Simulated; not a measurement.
Input:

Input:
```yaml
crystal:
  lattice:
    - [0.0, 2.1875703948, 2.1875703948]
    - [2.1875703948, 0.0, 2.1875703948]
    - [2.1875703948, 2.1875703948, 0.0]
  atoms:
    - { symbol: Li, position: [0.0, 0.0, 0.0] }
kpoints:
  mp_grid: { grid: [16, 16, 16] }
  band_path:
    path:
      - [[0.0, 0.0, 0.0], [0.5, 0.0, 0.5], [0.625, 0.25, 0.625]]  # Γ-X-U
      - [[0.375, 0.375, 0.75], [0.0, 0.0, 0.0], [0.5, 0.5, 0.5], [0.5, 0.25, 0.75], [0.5, 0.0, 0.5]]  # K-Γ-L-W-X
    npoints: 18
hamiltonian:
  xc: r2scan
  pseudopotentials: { paw: { folder: ./paw }, kind: paw }
scf:
  n_extra_bands: 8
  convergence: { dr2_threshold: 0.0000000001 }
  occupations: { method: gaussian, width: 0.1 }
checkpoint: { write: metal.run }
output:
  forces: true
  stress: true
  eigenvalues: true
  cutoff_correction: 700 eV
  dos:
    e_range: [-15.0, 12.0]
    de: 0.05
    nscf_kmesh: { grid: [24, 24, 24] }
    projected: { site_lists: { cell: [Li] } }
```

Output (shortened):

```
Pseudopotential: Li, paw, valence charge 3
Functional definition: r2SCAN
Crystal: 1 atoms, lattice volume = 20.937 Å³
Basis set: ecut = 500 eV, 531 PW (Γ), exchange–correlation on 96×96×96 points (64 copies of the dense FFT grid, shifted against one another)
Bands: 10, of which v1, the nominal top of the filled ones, is band 2 counted from 1 (1 counted from 0)
Symmetry: 48 space group operations
Space group: Fm-3m (ITA 225), of the structure as read, at distance tolerance 2.8e-5 Å
k-points: 145 of 4096
iter 1 solved again at ethr=1.40e-4 eV; its pass at ethr=3.10e-3 eV (dr2=4.19e-3 eV) is discarded
SCF iter   1: F=—  HF=-205.123014 eV  |F-HF|=—  |Δ(HF+E_count)|=         —  Δρ=4.03e-3  dr2=4.18e-3  dr2_τ=2.37e-4  ethr=1.40e-4  ⟨swp⟩=1.9  Hψ=11449  notcnv=0
preconditioner: auto → none
SCF iter   2: F=—  HF=-205.136641 eV  |F-HF|=—  |Δ(HF+E_count)|=   1.36e-2  Δρ=2.09e-3  dr2=1.09e-3  dr2_τ=3.14e-6  ethr=1.39e-4  ⟨swp⟩=3.0  Hψ=2897  notcnv=0
SCF iter   3: F=—  HF=-205.137933 eV  |F-HF|=—  |Δ(HF+E_count)|=   1.29e-3  Δρ=7.65e-5  dr2=1.21e-6  dr2_τ=2.42e-7  ethr=3.63e-5  ⟨swp⟩=2.1  Hψ=1610  notcnv=0
SCF iter   4: F=—  HF=-205.137935 eV  |F-HF|=—  |Δ(HF+E_count)|=   1.84e-6  Δρ=1.70e-5  dr2=2.45e-8  dr2_τ=1.34e-9  ethr=4.02e-8  ⟨swp⟩=2.0  Hψ=1677  notcnv=0
SCF iter   5: F=—  HF=-205.137935 eV  |F-HF|=—  |Δ(HF+E_count)|=   5.88e-8  Δρ=1.53e-6  dr2=6.38e-10  dr2_τ=4.41e-11  ethr=8.16e-10  ⟨swp⟩=2.3  Hψ=1675  notcnv=0
SCF iter   6: F=-205.137935 eV  HF=-205.137935 eV  |F-HF|=1.74e-10  |Δ(HF+E_count)|=   1.05e-9  Δρ=6.41e-7  dr2=9.48e-11  dr2_τ=6.72e-12  ethr=3.33e-12  ⟨swp⟩=3.7  Hψ=2910  notcnv=0
SCF 1 converged in 6 iterations: F = -205.137935 eV  dr2 = 9.48e-11
NSCF: frozen V_eff on 110 k-points
NSCF: frozen V_eff on 413 k-points
SCF converged after 6 iterations
Free energy (F): -205.137935 eV
Harris-Foulkes:  -205.137935 eV  (|F-HF|=1.74e-10)
Internal energy: -205.135951 eV  (E = F + TS)
E sigma→0 (E₀):  -205.136943 eV
Entropy (-TS):   -0.001984 eV (-1.984 meV/atom)
Estimated correction to a cutoff of 700 eV: -0.000187 eV
Fermi energy:    0.926050 eV
--- Per-component energies (eV) ---
  E_band       = -94.915138
  E_kinetic    = 15.565502
  E_local      = -141.127082  (includes V_loc(G=0)·N_el)
  E_nonlocal   = -19.838921
  E_hartree    = 40.737566
  E_xc         = -7.815705
  E_vxc        = -11.062781  (∫ρ·V_xc dr)
  E_paw        = -24.752941  (= ΣΔE_a)
  E_vpaw       = -20.528571  (= ΣTr[D̂ρ^β])
  E_aug_tail   = 0.000130  (compensation charges beyond the density's cutoff)
  E_vtau       = 0.601365  (kinetic-family band-sum trace: ∫τ·v_τ [+ j·A + Jᵃ·Aᵃ] dr)
  E_ewald      = -67.904500
  E_smearing   = -0.001984  (= −TS)
  E_closure    =  0.000000  (closes the sum)
  Σ components = -205.137935   (vs F -205.137935, Δ=0.00e0)
  [band-id]    e_kinetic+e_local+e_nonlocal+2·e_hartree+e_vxc+e_vpaw+e_augmentation_tail+e_vtau = -94.915226   (vs E_band -94.915138, Δ=-8.87e-5)
--- Forces (eV/Å), atoms counted from 1 ---
  atom   1  Li     0.00000000     0.00000000     0.00000000
  max |Σ_I F_I| component: 0.0 eV/Å
--- Stress (GPa, compression-positive) ---
        0.000226       0.000000       0.000000
        0.000000       0.000226       0.000000
        0.000000       0.000000       0.000226
  P = ⅓ Tr σ = 0.0002 GPa (0.002 kbar)
--- Band table (eV; the first three rows and the last of 145) ---
  k-point 0: bands = ["-47.1937", "-2.9325", "16.5058", "16.5058", "16.5058", "19.9785", "19.9785", "19.9785", "21.0152", "25.9762"]
  k-point 1: bands = ["-47.1930", "-2.8561", "15.5643", "16.3063", "16.3063", "19.4116", "20.3126", "20.3126", "22.7176", "24.9528"]
  k-point 2: bands = ["-47.1912", "-2.6270", "13.5943", "15.8805", "15.8805", "19.3894", "21.0428", "21.0428", "23.6030", "24.3482"]
  k-point 144: bands = ["-47.1713", "4.7074", "4.7074", "5.5905", "10.1830", "19.1835", "21.4143", "21.4143", "26.0469", "33.7106"]
```

Cost: very roughly 8 core-seconds on shared cores.

The workflow started from a Materials Project entry (that database holds measured and hypothetical structures alike); the Crystallography Open Database files this formula in space group No. 225, but the cells were not matched. It is not the phase usual at ambient conditions (space group No. 229). The r²SCAN relaxation kept the symmetry of its start; its stability against distortions is not shown here.

Potentials: the earlier of the program's two PAW sets. The files were generated under PBE; for other functionals the program regenerates the frozen cores, and for LDA and PBEsol the local potential too.

The program is a plane-wave DFT code.
